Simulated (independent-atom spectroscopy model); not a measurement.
## Neutron scattering length density of Lu₂Cr₂C₃

Material: Lu₂Cr₂C₃, density 9.175 g/cm³ (from a DFT-relaxed cell). Calculated from tabulated bound coherent scattering lengths (real part) and cross sections, with absorption scaled as 1/v; nuclear scattering only. The compound holds a resonant absorber, so the scattering length and the 1/v rule are uncertain.

Input settings:

```yaml
task: "neutron"
elements: ["Lu", "Cr", "C"]
counts: [2, 2, 3]
density: 9.175   # g/cm^3
wavelength: 4.0   # A
hydrogen: "none present"
```

Wavelength 4 Å.

* Scattering length density: 4.69 × 10⁻⁶ Å⁻²
* Critical q: 0.0154 Å⁻¹
* Absorption coefficient: 3.87 cm⁻¹
* Incoherent coefficient: 0.0571 cm⁻¹
* N × coherent cross section (no crystal structure): 0.372 cm⁻¹
* 1/e length, absorption and incoherent: 2.55 mm
* X-ray scattering length density at Cu Kα (rₑNΣf₁, Henke): 61.7 × 10⁻⁶ Å⁻²
